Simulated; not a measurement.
Data sheet: LiTi3C2O2 (DFT)

LiTi3C2O2:
```
CELL_PARAMETERS angstrom
      2.98265     0.00000     0.00000
     -1.49133     2.58305     0.00000
      0.00000     0.00000    19.87952
ATOMIC_POSITIONS crystal
  O  0.00000 0.00000 0.81760
  Ti 0.33333 0.66667 0.87666
  C  0.66667 0.33333 0.93603
  Ti 0.00000 0.00000 0.00000
  C  0.33333 0.66667 0.06397
  Ti 0.66667 0.33333 0.12334
  O  0.00000 0.00000 0.18240
  Li 0.33333 0.66667 0.25000
  O  0.00000 0.00000 0.31760
  Ti 0.66667 0.33333 0.37666
  C  0.33333 0.66667 0.43603
  Ti 0.00000 0.00000 0.50000
  C  0.66667 0.33333 0.56397
  Ti 0.33333 0.66667 0.62334
  O  0.00000 0.00000 0.68240
  Li 0.66667 0.33333 0.75000
```

Space group P6_3/mmc (No. 194); conventional cell a = b = 2.9827 Å, c = 19.8795 Å, α = β = 90.00°, γ = 120.00°.

Method: plane-wave PAW PBE+D3(BJ). Geometry: relaxed at this level of theory. Other levels are named where they apply.

### Cell and energy

* **Volume per atom**: 9.57 Å³
* **Density**: 4.48 g/cm³
* **Formation energy from the elements (no fitted shifts)**: -1.81 eV/atom

### Electronic structure

- Electronic character = metallic (no gap)
- Density of states at the Fermi level = 0.15 states/eV per atom (mean over ±0.08 eV)

### Mechanics

- Bulk modulus (Birch–Murnaghan fit) = 187 GPa
- Pressure derivative B′ = 4.7
- Elastic constants (relaxed ions, GPa) = C11 = 443, C12 = 111, C13 = 60.8, C33 = 367, C44 = -26.7
- Mechanical stability = unstable (C has a negative eigenvalue)

### Charges

- Bader charges = O -1.35, Ti +1.66 to +1.84, C -1.77, Li +0.90 e

A made-up cell: these elements were put on the sites of a structure type; neither database checked (COD, Materials Project) lists it. Whether it is the stable phase at ambient conditions was not checked. The PBE+D3(BJ) relaxation kept the symmetry of its start. The run is not spin-polarised. Without spin polarisation and U, an open-shell compound can come out a false metal. As this level gives no gap, shear constants depend on the k-mesh and smearing (Fermi–Dirac, 0.1 eV here). The references are the lowest solids computed at this level, not always the standard phases (solids in place of the gases).

Potentials: the later of the program's two PAW sets.
